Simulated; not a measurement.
PbO2:
```cif
data_O4Pb2
_chemical_formula_sum 'Pb2 O4'
_space_group_name_H-M_alt 'P 1'
_space_group_IT_number 1
_cell_length_a 4.93648
_cell_length_b 4.93648
_cell_length_c 3.39059
_cell_angle_alpha 90.000
_cell_angle_beta 90.000
_cell_angle_gamma 90.000
loop_
_space_group_symop_operation_xyz
  'x, y, z'
loop_
_atom_site_label
_atom_site_type_symbol
_atom_site_fract_x
_atom_site_fract_y
_atom_site_fract_z
_atom_site_occupancy
Pb1 Pb 0.00000 0.00000 0.00000 1
Pb2 Pb 0.50000 0.50000 0.50000 1
O1 O 0.30738 0.30738 0.00000 1
O2 O 0.69262 0.69262 0.00000 1
O3 O 0.19262 0.80738 0.50000 1
O4 O 0.80738 0.19262 0.50000 1
```

Relaxed with LDA.

Problem. Decompose the optical modes at the zone centre into irreducible representations, and say which are infrared and Raman allowed.

Solution. Point group 4/mmm: Γ_opt = A1g + A2g + A2u + B1g + 2B1u + B2g + Eg + 3Eu. Infrared: A2u, Eu. Raman: A1g, B1g, B2g, Eg.

Problem. Assign frequencies (DFPT, LDA in a plane-wave PAW code).

Solution. B1g 22i, B1u 88, Eu 130, Eu 182, A2g 256, Eg 383, A2u 386, B1u 471, Eu 502, A1g 521, B2g 637 cm⁻¹.

Subscripts of B labels follow the axes of the standard setting.

Space group P4_2/mnm (rutile). The LDA relaxation kept the symmetry of its start; of distortions, only those at the zone centre were tested, and some modes there are weakly imaginary. A small band overlap can be real or an error of a semilocal functional. As this level gives no gap, phonon frequencies hold no LO–TO term and depend on the k-mesh and smearing (Fermi–Dirac, 0.1 eV here). Spin–orbit coupling is left out wherever it is not named.

Potentials: the later of the program's two PAW sets.
